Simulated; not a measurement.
A run. Input:

Input:
```yaml
crystal:
  lattice:
    - [3.6102766091, 0.0, 0.0]
    - [-1.8051383045, 3.1265912582, 0.0]
    - [0.0, 0.0, 6.554883046]
  atoms:
    - { symbol: Ti, position: [0.3333333333, 0.6666666667, 0.0335637702] }
    - { symbol: Te, position: [0.0, 0.0, 0.7489554958] }
    - { symbol: S, position: [0.6666666667, 0.3333333333, 0.217480734] }
kpoints:
  mp_grid: { grid: [13, 13, 6] }
  band_path:
    path:
      - [[0.0, 0.0, 0.0], [0.5, 0.0, 0.0], [0.3333333333, 0.3333333333, 0.0], [0.0, 0.0, 0.0], [0.0, 0.0, 0.5], [0.5, 0.0, 0.5], [0.3333333333, 0.3333333333, 0.5], [0.0, 0.0, 0.5]]  # Γ-M-K-Γ-A-L-H-A
      - [[0.5, 0.0, 0.5], [0.5, 0.0, 0.0]]  # L-M
      - [[0.3333333333, 0.3333333333, 0.5], [0.3333333333, 0.3333333333, 0.0]]  # H-K
    npoints: 12
hamiltonian:
  xc: r2scan
  pseudopotentials: { paw: { folder: ./paw }, kind: paw }
scf:
  n_extra_bands: 8
  convergence: { dr2_threshold: 0.0000000001 }
  occupations: { method: gaussian, width: 0.05 }
checkpoint: { write: metal.run }
output:
  forces: true
  stress: true
  eigenvalues: true
  cutoff_correction: 700 eV
  dos:
    e_range: [-15.0, 12.0]
    de: 0.05
    nscf_kmesh: { grid: [20, 20, 10] }
    projected: { site_lists: { cell: [S, Te, Ti] } }
```

Output (shortened):

```
Pseudopotential: Ti, paw, valence charge 12
Pseudopotential: Te, paw, valence charge 16
Pseudopotential: S, paw, valence charge 6
Functional definition: r2SCAN
Crystal: 3 atoms, lattice volume = 73.991 Å³
Basis set: ecut = 500 eV, 1907 PW (Γ), exchange–correlation on 108×108×192 points (64 copies of the dense FFT grid, shifted against one another)
Bands: 25, of which v1, the nominal top of the filled ones, is band 17 counted from 1 (16 counted from 0)
Symmetry: 6 space group operations
Space group: P3m1 (ITA 156), of the structure as read, at distance tolerance 4.2e-5 Å
k-points: 112 of 1014 (time reversal used)
SCF iter   1: F=—  HF=-10409.575112 eV  |F-HF|=—  |Δ(HF+E_count)|=         —  Δρ=5.94e-2  dr2=8.95e0  dr2_τ=9.30e-2  ethr=3.10e-3  ⟨swp⟩=7.3  Hψ=14805  notcnv=0  defer=2
preconditioner: auto → Resta (q_TF=auto, 2.397 Å⁻¹)
SCF iter   2: F=—  HF=-10409.348138 eV  |F-HF|=—  |Δ(HF+E_count)|=   2.27e-1  Δρ=6.77e-2  dr2=5.17e0  dr2_τ=3.39e-1  ethr=3.10e-3  ⟨swp⟩=3.6  Hψ=6154  notcnv=0  defer=300
preconditioner: auto → Kerker (q_TF=auto, 2.397 Å⁻¹)
SCF iter   3: F=—  HF=-10408.740980 eV  |F-HF|=—  |Δ(HF+E_count)|=   6.07e-1  Δρ=2.14e-2  dr2=6.23e-1  dr2_τ=3.36e-3  ethr=3.10e-3  ⟨swp⟩=3.3  Hψ=4708  notcnv=0  defer=307
SCF iter   4: F=—  HF=-10408.730501 eV  |F-HF|=—  |Δ(HF+E_count)|=   1.05e-2  Δρ=2.08e-2  dr2=7.82e-1  dr2_τ=2.36e-2  ethr=1.83e-3  ⟨swp⟩=2.2  Hψ=4655  notcnv=0  defer=317
SCF iter   5: F=—  HF=-10408.671575 eV  |F-HF|=—  |Δ(HF+E_count)|=   5.89e-2  Δρ=1.28e-2  dr2=2.26e-1  dr2_τ=6.47e-3  ethr=1.83e-3  ⟨swp⟩=2.5  Hψ=3878  notcnv=0  defer=327
SCF iter   6: F=—  HF=-10408.646043 eV  |F-HF|=—  |Δ(HF+E_count)|=   2.55e-2  Δρ=1.29e-3  dr2=4.54e-3  dr2_τ=2.43e-4  ethr=6.64e-4  ⟨swp⟩=2.0  Hψ=3596  notcnv=0  defer=328
SCF iter   7: F=—  HF=-10408.646142 eV  |F-HF|=—  |Δ(HF+E_count)|=   9.94e-5  Δρ=1.46e-3  dr2=3.43e-3  dr2_τ=7.23e-5  ethr=1.34e-5  ⟨swp⟩=2.1  Hψ=3404  notcnv=0  defer=328
SCF iter   8: F=—  HF=-10408.645875 eV  |F-HF|=—  |Δ(HF+E_count)|=   2.67e-4  Δρ=3.33e-4  dr2=2.03e-4  dr2_τ=6.25e-6  ethr=1.01e-5  ⟨swp⟩=2.4  Hψ=3340  notcnv=0  defer=328
SCF iter  15: F=-10408.645875 eV  HF=-10408.645875 eV  |F-HF|=1.64e-11  |Δ(HF+E_count)|=  3.46e-11  Δρ=1.71e-7  dr2=3.88e-11  dr2_τ=8.70e-13  ethr=1.00e-12  ⟨swp⟩=14.0  Hψ=15962  notcnv=0
SCF 1 converged in 15 iterations: F = -10408.645875 eV  dr2 = 3.88e-11
NSCF: frozen V_eff on 111 k-points
NSCF: frozen V_eff on 396 k-points
SCF converged after 15 iterations
Free energy (F): -10408.645875 eV
Harris-Foulkes:  -10408.645875 eV  (|F-HF|=1.64e-11)
Internal energy: -10408.645045 eV  (E = F + TS)
E sigma→0 (E₀):  -10408.645460 eV
Entropy (-TS):   -0.000830 eV (-0.277 meV/atom)
Estimated correction to a cutoff of 700 eV: -0.004582 eV
Fermi energy:    8.549244 eV
--- Per-component energies (eV) ---
  E_band       = -508.502946
  E_kinetic    = 556.872527
  E_local      = -3414.672530  (includes V_loc(G=0)·N_el)
  E_nonlocal   = 159.254050
  E_hartree    = 1562.362892
  E_xc         = -309.756149
  E_vxc        = -358.871843  (∫ρ·V_xc dr)
  E_paw        = -6362.926690  (= ΣΔE_a)
  E_vpaw       = -596.924818  (= ΣTr[D̂ρ^β])
  E_aug_tail   =  0.000000  (compensation charges beyond the density's cutoff)
  E_vtau       = 21.113640  (kinetic-family band-sum trace: ∫τ·v_τ [+ j·A + Jᵃ·Aᵃ] dr)
  E_ewald      = -2599.700796
  E_core_change = -0.078350  (= ΣΔE_core)
  E_smearing   = -0.000830  (= −TS)
  E_closure    = 0.000000  (closes the sum)
  Σ components = -10408.645875   (vs F -10408.645875, Δ=0.00e0)
  [band-id]    e_kinetic+e_local+e_nonlocal+2·e_hartree+e_vxc+e_vpaw+e_augmentation_tail+e_vtau = -508.503189   (vs E_band -508.502946, Δ=-2.44e-4)
--- Forces (eV/Å), atoms counted from 1 ---
  atom   1  Ti     0.00000000     0.00000000    -0.00116062
  atom   2  Te     0.00000000     0.00000000     0.00036554
  atom   3  S      0.00000000     0.00000000     0.00078012
  max |Σ_I F_I| component: 1.50e-5 eV/Å
--- Stress (GPa, compression-positive) ---
       -0.000509       0.000000       0.000000
        0.000000      -0.000509       0.000000
        0.000000       0.000000       0.005296
  P = ⅓ Tr σ = 0.0014 GPa (0.014 kbar)
--- Band table (eV; the first three rows and the last of 112) ---
  k-point 0: bands = ["-51.8226", "-29.0261", "-29.0261", "-28.9613", "-28.9613", "-28.9384", "-26.9970", "-26.9970", "-26.9647", "-5.8442", "-3.8294", "2.9783", "4.9922", "4.9922", "7.2211", "8.6900", "8.6900", "9.2871", "9.2871", "9.6297", "11.8793", …
  k-point 1: bands = ["-51.8226", "-29.0261", "-29.0261", "-28.9613", "-28.9613", "-28.9384", "-26.9970", "-26.9970", "-26.9647", "-5.8245", "-3.8760", "3.1647", "4.9946", "4.9946", "6.8653", "8.6876", "8.6876", "9.2667", "9.2667", "9.6978", "11.9177", …
  k-point 2: bands = ["-51.8226", "-29.0261", "-29.0261", "-28.9613", "-28.9613", "-28.9384", "-26.9970", "-26.9970", "-26.9647", "-5.7828", "-3.9699", "3.6355", "4.9994", "4.9994", "6.1207", "8.6827", "8.6827", "9.2272", "9.2272", "9.7887", "11.9941", …
  k-point 111: bands = ["-51.8162", "-29.0191", "-29.0138", "-28.9688", "-28.9667", "-28.9291", "-27.0561", "-27.0434", "-26.9391", "-4.8468", "-2.2085", "3.5380", "3.8058", "4.1756", "5.0049", "5.9297", "6.0946", "9.2657", "9.4222", "9.6157", "10.7995", …
```

Cost: very roughly 2.4 core-minutes on shared cores.

The workflow started from a Materials Project entry (that database holds measured and hypothetical structures alike); the Crystallography Open Database copy checked does not list it. Its standing as an ambient phase is unchecked. The cell was relaxed with r²SCAN under the symmetry of its start; whether a distortion lowers the energy is not shown. No spin polarisation was allowed. A crystal of weakly bound layers computed without a dispersion correction: the cell and the soft elastic constants depend strongly on that. Scalar-relativistic: spin–orbit coupling is off unless named, which matters more the heavier the elements.

Potentials: the earlier of the program's two PAW sets. The files were generated under PBE; for other functionals the program regenerates the frozen cores, and for LDA and PBEsol the local potential too.

The program is a plane-wave DFT code.
